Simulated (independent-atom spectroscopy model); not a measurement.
Simulated: angle-resolved photoelectron peak ratio of a uniform film on a substrate, with effective attenuation lengths from TPP-2M inelastic mean free paths (nominal band gaps) corrected for elastic scattering by the single-scattering albedo, Dirac-Hartree-Slater cross sections, magic-angle geometry in the dipole approximation. Angles are from the surface normal. Film WSe₂ (8.88 g/cm³) on Al₂O₃ (3.95 g/cm³), photon energy 1486.7 eV, peaks W 4d5/2 (film) and O 1s (substrate).

Attenuation lengths: 1.74 nm for the film peak in the film, 1.40 nm for the substrate peak in the film and 2.06 nm in the substrate.

Question: The model is R = R∞·[1 − exp(−d/(L_f cos θ))]/exp(−d/(L_s cos θ)), with L_f and L_s the lengths of the film and substrate peaks in the film, and R∞ = 0.6254 the ratio of the two bulk signals. How thick is the film?

```tsv
emission angle (°)	film/substrate ratio
0	0.534
10	0.546
20	0.585
30	0.660
40	0.798
45	0.908
50	1.06
55	1.30
```

Answer: d = 0.97 nm. At normal emission 1 − exp(−d/L_f) = 0.428 and exp(−d/L_s) = 0.501, which gives R ≈ 0.534.
